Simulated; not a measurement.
Ru:
```cif
data_Ru4
_chemical_formula_sum 'Ru4'
_space_group_name_H-M_alt 'P63/mmc'
_space_group_IT_number 194
_space_group_name_Hall '-P 6c 2c'
_cell_length_a 2.67884
_cell_length_b 2.67884
_cell_length_c 8.60746
_cell_angle_alpha 90.000
_cell_angle_beta 90.000
_cell_angle_gamma 120.000
loop_
_atom_site_label
_atom_site_type_symbol
_atom_site_symmetry_multiplicity
_atom_site_Wyckoff_symbol
_atom_site_fract_x
_atom_site_fract_y
_atom_site_fract_z
_atom_site_occupancy
Ru1 Ru 2 a 0.00000 0.00000 0.00000 1
Ru2 Ru 2 d 0.66667 0.33333 0.25000 1
```

Relaxed at zero pressure with PBEsol (plane waves, PAW).

### Question
The volume is lowered by 3 % and shape and atoms relax at that volume. What pressure results, and how do the axes share the change?

### Answer
11.2 GPa; a -1.0 %, b -1.0 %, c -1.0 %; the energy rises by 14 meV/atom.

### Question
Give the new structure.

### Answer

Space group P6₃/mmc (No. 194); a = b = 2.651 Å, c = 8.524 Å, α = β = 90.00°, γ = 120.00°

```json
[
 {"atom": "Ru", "site": "2a", "symmetry": "-3m.", "x": "0.0000", "y": "0.0000", "z": "0.0000"},
 {"atom": "Ru", "site": "2d", "symmetry": "-6m2", "x": "0.6667", "y": "0.3333", "z": "0.2500"}
]
```

The phase is kept; no other phase was compared at this pressure.

Space group P6_3/mmc (dhcp (α-La type)). The start of the workflow was typed in or built on a structure type. Its sites differ from those of the usual phase in this space group: another stacking or structure type. The cell was relaxed with PBEsol under the symmetry of its start; of distortions, only those at the zone centre were tested. The run is not spin-polarised. Axis ratios of metals converge slowly with the k-mesh, so a and c are less sure than the volume.

Potentials: the earlier of the program's two PAW sets. The files were generated under PBE; for other functionals the program regenerates the frozen cores, and for LDA and PBEsol the local potential too.
